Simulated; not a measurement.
Ge:
```xyz
4
Lattice="5.7862 0.0000 0.0000 0.0000 5.7862 0.0000 0.0000 0.0000 27.0000" Properties=species:S:1:pos:R:3 pbc="T T F"
Ge     4.5932     2.8931    13.7067
Ge     1.1930     2.8931    13.7067
Ge     2.8931     4.5932    13.2933
Ge     2.8931     1.1930    13.2933
```
Free-standing layer in the xy plane with vacuum along z and no interaction between images.

Relaxed with PBE. Special points in fractions of this cell's reciprocal vectors: M (0.500, 0.500, 0.000); Γ (0.000, 0.000, 0.000); X (0.000, 0.500, 0.000).

### Question
List the band energies nearest the Fermi level at these points for PBE (plane waves, PAW).

### Answer
In eV from the Fermi level; about four levels below and three above (degenerate sets whole), none deeper than 8.9 eV; points with the same levels are listed once.

```csv
k,below,above
M,-1.62 -1.62 -0.42 -0.42 -0.38,2.19 3.21 4.38
Γ,-6.85 -6.85 -4.55 -2.38 -1.20,0.88 0.88 0.97
X,-2.33 -2.11 -1.91 -0.50,0.38 1.65 1.76
```

Space group P-4m2. The layer was typed in or built on a layer type; whether it exists free-standing was not checked. Symmetry was held in the PBE relaxation; its stability against distortions is not shown here. Spin–orbit coupling is left out wherever it is not named.

Potentials: the later of the program's two PAW sets.
